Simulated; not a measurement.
## Two states of CoP

```
Co P
1.0
     5.03741    2.51870    2.51870
     2.51870    5.03741    2.51870
     2.51870    2.51870    5.03741
Co P
2 2
Cartesian
  0.0000 0.0000 0.0000
  5.0374 5.0374 5.0374
  2.5187 2.5187 2.5187
  7.5561 7.5561 7.5561
```

Method: r2SCAN; PAW, plane waves to 500 eV, 6×6×6 Γ-centred mesh, fermi-dirac occupations (width 0.1 eV), atoms fixed.

State A: Co1 up, Co2 up (collinear spin). State B: Co1 up, Co2 down (collinear spin).

Question: Which state is lower, and how do they differ?

Answer: State A is lower by 15.6 meV an atom at zero smearing; in free energy at this smearing B lies +13.3 meV an atom from A.

```json
{"state": "A", "free energy (meV/atom)": "0.0", "largest moment in a small sphere (μB)": "1.96", "net moment (μB/cell)": "3.84", "gap on mesh (eV)": "metal", "pressure (GPa)": "-14.8", "largest force (eV/Å)": "0.00"}
{"state": "B", "free energy (meV/atom)": "13.3", "largest moment in a small sphere (μB)": "2.06", "net moment (μB/cell)": "0.00", "gap on mesh (eV)": "metal", "pressure (GPa)": "-13.2", "largest force (eV/Å)": "0.00"}
```

Origin: a known structure type with other elements, at an estimated volume, so it need not be a known compound. Caveats: the k mesh is coarse if the cell is a metal; atoms or cell far from equilibrium.

Run times: of two timed runs behind this (inputs of 4 atoms), the shorter took 3.7 min of wall time and the longer 5.1 min, on one thread (processor not recorded). The program was a development build.
